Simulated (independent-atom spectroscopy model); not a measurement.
## Angle-resolved photoemission from 0.33 nm Cu on SiC

Calculated: angle-resolved photoelectron peak ratio of a uniform film on a substrate, with effective attenuation lengths from TPP-2M inelastic mean free paths (nominal band gaps) corrected for elastic scattering by the single-scattering albedo, Dirac-Hartree-Slater cross sections, magic-angle geometry in the dipole approximation. Angles are from the surface normal. Film Cu (7.92 g/cm³) on SiC (3.21 g/cm³), photon energy 1486.7 eV, peaks Cu 2p3/2 (film) and C 1s (substrate).

Attenuation lengths: 0.798 nm for the film peak in the film, 1.52 nm for the substrate peak in the film and 2.32 nm in the substrate.

The ratio is R = R∞·[1 − exp(−d/(L_f cos θ))]/exp(−d/(L_s cos θ)), with L_f and L_s the first two lengths and R∞ = 8.990 the ratio of the bulk signals, which holds the third.

```
emission angle (°)  film/substrate ratio
                 0                  3.78
                10                  3.84
                20                  4.03
                30                  4.39
                40                  4.98
                45                  5.41
                50                  5.98
                55                  6.75
```
